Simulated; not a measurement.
According to the unnamed program at the PBE level (PAW), HfO2 in the tetragonal phase (P4_2/nmc; Hf on 2a, O on 4d) relaxes to a = 3.604 Å, c = 5.265 Å. Its formation energy from the elements is -3.39 eV/atom, with no fitted shifts.

It is gapped at this level: 4.67 eV (indirect). The valence maximum lies at Z and the conduction minimum at Γ. The screened hybrid HSE06 puts the gap at 6.31 eV. Gap from PBE with spin–orbit coupling: 4.67 eV. Electrons at the band edge weigh 0.88, 0.88, 1.0 mₑ (principal values).

The bulk modulus is 165 GPa. The relaxed-ion elastic constants in GPa are C11 = 353, C12 = 226, C13 = 59.9, C33 = 265, C44 = 1.8, C66 = 164. Perturbation theory gives ε∞ = 5.25 (xx = yy), 4.69 (zz). Letting the ions move raises it to ε0 = 982 (xx = yy), 17.5 (zz). Born charges are Hf +5.28, O -2.64 e. The phonon dispersion is unstable, down to 21i cm⁻¹. Without the LO–TO term the highest mode at Γ lies at 19.42 THz. Bader charges are Hf +2.66, O -1.33 e.

This is a known high-temperature phase of the composition, computed here at zero pressure and temperature. The cell was relaxed with PBE under the symmetry of its start; phonons show weakly imaginary modes. The run is not spin-polarised. The references are the lowest solids computed at this level, not always the standard phases (solids in place of the gases). Scalar-relativistic: spin–orbit coupling is off unless named, which matters more the heavier the elements.

Potentials: the later of the program's two PAW sets.
